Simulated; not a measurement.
CdGaInO4:
```
CELL_PARAMETERS angstrom
      3.35312     0.00000     0.00000
     -1.67656     2.90389     0.00000
      0.00000     0.00000    41.00000
ATOMIC_POSITIONS crystal
  O  0.00000 0.00000 0.59008
  Ga 0.33333 0.66667 0.42057
  O  0.33333 0.66667 0.46535
  Cd 0.66667 0.33333 0.57592
  O  0.66667 0.33333 0.51681
  In 0.00000 0.00000 0.49506
  O  0.00000 0.00000 0.40992
```
The layer is periodic in x and y and isolated along z.

Relaxed with r²SCAN+D4.

**Question.** All from the unnamed program at the r²SCAN+D4 level (PAW), unless another level is named. Give the electronic character.

**Answer.** metallic.

**Question.** Next, the work function?

**Answer.** 7.04 from the upper, 3.80 eV from the lower vacuum level.

Space group P3m1 (InGaZnO4 single slab-type). The layer was typed in or built on a layer type; whether it exists free-standing was not checked. The cell was relaxed with r²SCAN+D4 under the symmetry of its start; its stability against distortions is not shown here.

Potentials: the later of the program's two PAW sets.
